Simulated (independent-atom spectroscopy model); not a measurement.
# Electron backscattering and penetration of TaCr₃S₈

Material: TaCr₃S₈, density 4.345 g/cm³ (from a DFT-relaxed cell). Monte Carlo simulation with 6000 electron tracks, free-atom Dirac elastic cross sections and the Joy-Luo stopping power; no straggling, secondaries or channelling.

Beam tilt 70° from the normal.

```csv
beam (keV),backscatter coefficient,mean exit energy / beam energy,depth holding 99 % of tracks (nm),median deposition depth (nm),radius holding 90 % of exits (nm)
3,0.56,0.77,87,19,57
20,0.59,0.82,1800,460,1100
50,0.59,0.82,8400,2200,5200
```

Run: 1.5 s of CPU time on 1 thread of Intel(R) Xeon(R) Processor @ 2.60GHz (shared host), peak memory 0.87 GiB.
